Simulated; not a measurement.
# CmCl3 (BiF3-type structure)

Computed with an electronic-structure code (plane waves, PAW, 420 eV cutoff): PBEsol, scalar-relativistic, collinear spin, Γ-centred 6×6×6 mesh, 0.05 eV Gaussian smearing. The datasets are the program's generated set soft_2.

```
Cm Cl
1.0
     0.00000    3.43894    3.43894
     3.43894    0.00000    3.43894
     3.43894    3.43894    0.00000
Cm Cl
1 3
Direct
  0.00000 0.00000 0.00000
  0.50000 0.50000 0.50000
  0.25000 0.25000 0.25000
  0.75000 0.75000 0.75000
```

The start was a prototype's sites filled with these elements. The Crystallography Open Database lists the compound in space group P63/m, so this is a trial structure.

Magnetic state: ferromagnetic, site spin moments Cm 6.73 μB.

The run above is the reference. The same cell was run again with other input settings; several of them aren't fit for production, so the rows show the settings' effect and aren't properties of the material.

| keys changed | outcome | ΔE (meV/atom) | P (GPa) | gap on the mesh (eV) | cell moment (μB) | largest force component (eV/Å) | SCF iterations | rough core-seconds | new warnings |
| --- | --- | --- | --- | --- | --- | --- | --- | --- | --- |
| none (reference) | converged | 0.0 | 0.0 | 1.37 | 7.00 | 0.000 | – | – | – |
| hamiltonian.xc: "pbesol" → "lda"; scf.algorithm: "direct_min" | converged | – | -2.8 | 1.25 | 7.00 | 0.000 | 9 | 30 | – |
| scf.convergence.dr2_threshold: 1e-05 | converged | 0.0 | 0.0 | 1.37 | 7.00 | 0.000 | 11 | 8 | force scf threshold loose; stress scf threshold loose |
| crystal.symmetry: {"detect": false} | converged | 0.0 | 0.0 | 1.37 | 7.00 | 0.000 | 12 | 80 | – |

These changes also left energy (to 0.1 meV/atom), pressure, gap, moment and forces as in the reference: kpoints.mp_grid.grid: [6, 6, 6] → [8, 8, 8]; accuracy: "medium" | scf.occupations.method: "gaussian" → "fermi_dirac"; scf.occupations.width: 0.05 → 0.005.

ΔE is the energy with the smearing extrapolated to zero. It is left out where the change alters the Hamiltonian or the spin treatment. The varied runs start from atomic densities (corrected by the program's trained start where that serves), with the default search for lower states unless a row changes it, while the reference went on from a saved state, so a magnet may end in another state whatever the setting.

Q: What happens with these changes: hamiltonian.hubbard: {"sites": [{"species": "Cm", "l": "f", "u_eff": 2.0}], "double_counting": "fll"}; accuracy: "high"?

A: outcome converged, P (GPa) 0.3, gap on the mesh (eV) 2.09, cell moment (μB) 7.00, largest force component (eV/Å) 0.000, SCF iterations 11, rough core-seconds 9.

1 further run (cut off, refused for memory, with changed atoms or starts, or in doubt) is left out.

Of the reference: Semilocal functionals without a U place occupied f levels too high and empty ones too low, so gaps that touch them come out too small. Scalar-relativistic only: spin–orbit splittings of the heavy atoms' levels are missing. The run wasn't fully tested for a lower electronic state. Site moments are of spin, integrated over atomic spheres. Only parallel moments were tried, so the real magnetic order may be another.

Hardware for the timed runs behind this: 4 threads of Arm Neoverse V2. The hosts were shared, and the program was a development build.
